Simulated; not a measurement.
A distorted cell of Ti$_{2}$GeC (space group P6_3/mmc):

```
CELL_PARAMETERS angstrom
      6.05931     0.00000     0.00000
     -1.51483     2.62376     0.00000
      0.00000     0.00000    12.76253
ATOMIC_POSITIONS crystal
  Ti 0.33333 0.27172 0.58945
  Ti 0.83333 0.39495 0.58945
  Ti 0.16667 0.60505 0.41055
  Ti 0.66667 0.72828 0.41055
  Ti 0.16667 0.72828 0.08945
  Ti 0.66667 0.60505 0.08945
  Ti 0.33333 0.39495 0.91055
  Ti 0.83333 0.27172 0.91055
  Ge 0.33333 0.33333 0.25000
  Ge 0.83333 0.33333 0.25000
  Ge 0.16667 0.66667 0.75000
  Ge 0.66667 0.66667 0.75000
  C  0.00000 0.00000 0.50000
  C  0.50000 0.00000 0.50000
  C  0.00000 0.00000 0.00000
  C  0.50000 0.00000 0.00000
```

Computed with LDA (plane waves to 420 eV, PAW, scalar-relativistic). k mesh 9×18×4 (Γ-centred), Fermi-Dirac smearing 0.05 eV. Compression counts positive. With partly filled bands, energies and forces of such displacements shift with the k mesh and the smearing. This structure of Ti2GeC comes from the Materials Project and wasn't matched to a measured cell, so whether it has been observed is unchecked. Ti2GeC is run without spin polarisation. Ti2GeC was relaxed with its symmetry unable to fall.

Problem. Predict the force on every atom, in eV/Å.

Solution. 
| atom | Fx | Fy | Fz |
|---|---|---|---|
| Ti1 | -1.415 | 1.860 | 0.213 |
| Ti2 | 0.904 | -2.156 | 0.213 |
| Ti3 | -0.904 | 2.156 | -0.213 |
| Ti4 | 1.415 | -1.860 | -0.213 |
| Ti5 | 1.415 | -1.860 | 0.213 |
| Ti6 | -0.904 | 2.156 | 0.213 |
| Ti7 | 0.904 | -2.156 | -0.213 |
| Ti8 | -1.415 | 1.860 | -0.213 |
| Ge9 | 0.085 | 0.049 | 0.000 |
| Ge10 | 0.085 | 0.049 | 0.000 |
| Ge11 | -0.085 | -0.049 | 0.000 |
| Ge12 | -0.085 | -0.049 | 0.000 |
| C13 | 0.000 | 0.000 | 0.000 |
| C14 | 0.000 | 0.000 | 0.000 |
| C15 | 0.000 | 0.000 | 0.000 |
| C16 | 0.000 | 0.000 | 0.000 |

Problem. What is the stress tensor (GPa)?

Solution. 
```
    3.9     -0.3      0.0
   -0.3      4.2      0.0
    0.0      0.0      3.4
```
The pressure, a third of the trace, is 3.8 GPa.

(A displaced cell: forces are minus the slopes of the energy, force constants its curvatures, and phonons follow from these.)
